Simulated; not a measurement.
Structure map: energy, volume and gap of polymorphs

Candidates compared on computed values. Relaxing one composition in several structure types shows which are competitive, which pressure would favour, and how volume and gap change with structure.

The reference row is WC, P-6m2 hP2. The reference is the lowest phase computed, which need not be the stable form in nature.

Levels of theory: energy: PBE, total energy at 0 K with the change to a 700 eV cutoff added (comparable within one formula alone); volume per atom: PBE, relaxed cell; gap: PBE; bulk modulus: PBE, equation-of-state fit.

Definitions used: ΔE = E − E_ref; ΔV = V − V_ref; temperature scale ΔE/k_B = 11.605 K/meV × ΔE.

| crystal | E (eV/atom) | V (Å³/atom) | gap (eV) | B₀ (GPa) | ΔE (meV/atom) | ΔV (Å³/atom) | ΔE/k_B (K) |
|---|---|---|---|---|---|---|---|
| WC, NbAs type, I4₁md | −5318.020 | 10.52 | 0.00 | 387 | 12.0 | 0.00 | 140 |
| WC, P-6m2 hP2, reference | −5318.032 | 10.52 | 0.00 | 381 | 0.0 | 0.00 | 0 |
| WC, CrB type, Cmcm | −5317.391 | 10.47 | 0.00 | 307 | 641.0 | −0.05 | 7400 |
| WC, NiAs type | −5317.827 | 10.60 | 0.00 | 371 | 205.0 | 0.08 | 2400 |
| WC, rock salt | −5317.584 | 10.50 | 0.00 | 365 | 448.0 | −0.02 | 5200 |

Started from generated or typed cells, with no claim that the phase is known: WC, NbAs type, I4₁md; WC, CrB type, Cmcm; WC, NiAs type; WC, rock salt. No gap (0.00) means none at this level, which can close a small real gap. Spin–orbit coupling is left out unless named.

Arithmetic for WC, CrB type, Cmcm:

1. ΔE = 1000 × (−5317.391 − (−5318.032)) = 641.0 meV/atom
2. ΔV = 10.47 − 10.52 = −0.05 Å³/atom
3. ΔE/k_B: 11.605 × 641.0 = 7400 K

By ΔE (lowest first): WC, P-6m2 hP2 (0.0 ± 5.0), WC, NbAs type, I4₁md (12.0 ± 5.0), WC, NiAs type (205.0 ± 5.0), WC, rock salt (448.0 ± 5.0), WC, CrB type, Cmcm (641.0 ± 5.0). The ± follows from allowances picked for this note (energy 0.004 eV/atom, 3 meV/atom on the figure itself), carried to first order and added in quadrature, each row's own inputs moving alone; ≈ joins neighbours closer than their two ± added in quadrature.

The CrB type and rock salt are only slightly denser than the reference, so pressure favours them weakly, and moderate pressure can't make up their large ΔE.

Vibrational free energy is left out, and phases that were not computed could lie lower. Rows are a sample of the computed phases of this formula. Limits of the draw: a spread of over 30 meV/atom, none over 0.9 eV/atom above the reference, within 8 meV/atom of the lowest or within 3 meV/atom of a neighbour. As a rule kept out of such tables: 4f compounds, open-shell compounds run without a Hubbard term, cells found unstable in the tests at hand, cells close to a higher symmetry, and runs set to a pressure or over 12 % in volume from the crystal's fullest run.
